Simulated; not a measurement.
MnAl (CsCl type, Pm-3m), DFT-r²SCAN with PAW potentials, all energies at zero smearing, with the estimated change up to a 700 eV cutoff added, with one set of potentials and settings (totals compare only within such a set). Cell of 2 atoms (1 Mn, 1 Al): -4444.945 eV.

```csv
element,reference phase,E (eV/atom)
Mn,"Cmcm, 4 atoms in the cell, spin-polarised",-3904.0010
Al,"Fm-3m, 1 atoms in the cell",-540.4083
```

Formation energy per atom, worked out: (-4444.945 − 1×(-3904.0010) − 1×(-540.4083))/2 = -0.268 eV/atom (-26 kJ per mol of atoms), at 0 K, without zero-point energy or fitted corrections.

The first step of the workflow began from a Materials Project structure, measured or hypothetical; the Crystallography Open Database copy checked does not list it. With Mn and Al taken as one species the cell has the higher symmetry Im-3m, so it may be an ordered model of a mixed-site phase. Whether it is the stable phase at ambient conditions was not checked. The r²SCAN relaxation kept the symmetry of its start; its stability against distortions is not shown here. The final state is ferromagnetic, chosen from 4 collinear starts compared on coarse meshes (ties went to the first, and starts can fall back to one state), not a proven ground state. Other orbital occupations within this spin state were not tried. The references are the lowest solids computed at this level, not always the standard phases. The manganese reference at this level is an antiferromagnetic Cmcm phase, not α-Mn (plain r²SCAN puts it about 0.13 eV/atom below the α-Mn state found).

Potentials: the later of the program's two PAW sets.
